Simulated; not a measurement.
Ni: one input, then a changed one

The cell comes from COD entry 9008476, which wasn't checked; take it as a given geometry.

First run: DFT, PBEsol, PAW with the program's default frozen-core files, scalar-relativistic.

Command: `dft run input.yaml --threads 1 --pin off --max-ram 3072MiB --backend cpu --events-out ev --progress --plain --runs-dir out` The run took 22 s on 1 thread of Arm Neoverse V1 (shared host).

```yaml
crystal:
  lattice:
    - [0.0, 1.761935, 1.761935]
    - [1.761935, 0.0, 1.761935]
    - [1.761935, 1.761935, 0.0]
  atoms:
    - { symbol: Ni, position: [0.0, 0.0, 0.0], spin: 1.5 }
magnetization:
  spin_polarized: true
kpoints:
  mp_grid: { grid: [16, 16, 16] }
scf:
  occupations: { method: fermi_dirac, width: 0.05 }
hamiltonian:
  xc: pbesol
  pseudopotentials: { kind: paw }
output:
  forces: true
  stress: true
  efg: { contact_densities: true }
relax:
  f_tol: 0.005
  max_steps: 80
  cell: {}
```

Result: converged; relaxed volume 10.372 Å³/atom; moment 0.59 μB; 46 SCF iterations in all.

The input is then changed:

```diff
@@ -9,7 +9,8 @@
   spin_polarized: true
 kpoints:
-  mp_grid: { grid: [16, 16, 16] }
+  mp_grid: { grid: [8, 8, 8] }
 scf:
   occupations: { method: fermi_dirac, width: 0.05 }
+  convergence: { dr2_threshold: 1.0e-11 }
 hamiltonian:
   xc: pbesol
```

(1) What does the second run give?

## Answers

(1) It converged; energy at zero smearing +0.6 meV/atom from the first run; relaxed volume 10.400 Å³/atom; moment 0.70 μB; 53 SCF iterations in all.
